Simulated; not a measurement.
A starting guess for Hf:

```xyz
2
Lattice="3.2000 0.0000 0.0000 -1.6000 2.7713 0.0000 0.0000 0.0000 5.0624" Properties=species:S:1:pos:R:3 pbc="T T T"
Hf     0.0000     1.8475     3.7968
Hf     1.6000     0.9238     1.2656
```

### Question
What pressure does PBE (plane waves, PAW) find here?

### Answer
0.5 GPa.

### Question
Cell and atoms are relaxed under the start's symmetry. What changes?

### Answer
The volume grows by 0.4 % and the energy changes by 0 meV/atom; space group P6_3/mmc. Structure at the end of this first relaxation, on a coarse k-mesh:
```xyz
2
Lattice="3.2049 0.0000 0.0000 -1.6024 2.7755 0.0000 0.0000 0.0000 5.0694" Properties=species:S:1:pos:R:3 pbc="T T T"
Hf     0.0000     1.8503     3.8021
Hf     1.6024     0.9252     1.2674
```

The cell was relaxed with PBE under the symmetry of its start. No spin polarisation was allowed. Scalar-relativistic: spin–orbit coupling is off unless named, which matters more the heavier the elements.

Potentials: the later of the program's two PAW sets.
